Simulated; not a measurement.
The end point of a relaxation of CdTe. All values below come from r2SCAN (plane waves to 500 eV, PAW, scalar-relativistic).

```cif
data_CdTe
_chemical_formula_sum 'Cd1 Te1'
_space_group_name_H-M_alt 'P 1'
_space_group_IT_number 1
_cell_length_a 4.30116
_cell_length_b 4.30116
_cell_length_c 4.30116
_cell_angle_alpha 60.000
_cell_angle_beta 60.000
_cell_angle_gamma 60.000
loop_
_space_group_symop_operation_xyz
  'x, y, z'
loop_
_atom_site_label
_atom_site_type_symbol
_atom_site_fract_x
_atom_site_fract_y
_atom_site_fract_z
_atom_site_occupancy
Cd1 Cd 0.50000 0.50000 0.50000 1
Te1 Te 0.00000 0.00000 0.00000 1
```

### Question
Find the space group and the Wyckoff positions (tolerance 0.01 Å).

### Answer
Space group Fm-3m (No. 225); a = 6.0828 Å, b = 6.0828 Å, c = 6.0828 Å, α = 90.00°, β = 90.00°, γ = 90.00°

| atom | site | symmetry | x | y | z |
|---|---|---|---|---|---|
| Cd | 4b | m-3m | 0.5000 | 0.5000 | 0.5000 |
| Te | 4a | m-3m | 0.0000 | 0.0000 | 0.0000 |

This is the rock salt type.

### Question
Give the shortest distances between elements (the closest pairs, up to four, under 3.6 Å).

### Answer
Cd–Te 3.04 Å.

The volume per atom comes out as 28.13 Å³, the density is 7.08 g/cm³ and the band gap is zero (metallic). The density of states at the Fermi level comes out as about 0.37 states/eV/atom (0.05 eV Fermi–Dirac broadening, 13×13×13 k-mesh).

No spin polarisation in the result.

The run could not lose the symmetry of its start.

The first start was generated by placing the elements on the sites of a structure type. A measured structure of CdTe has the same space group, Fm-3m (No. 225); the sites were not compared with it. Rock salt is a high-pressure form of CdTe, relaxed here at zero pressure; the stable form at ambient pressure is zinc blende (space group No. 216), a semiconductor.
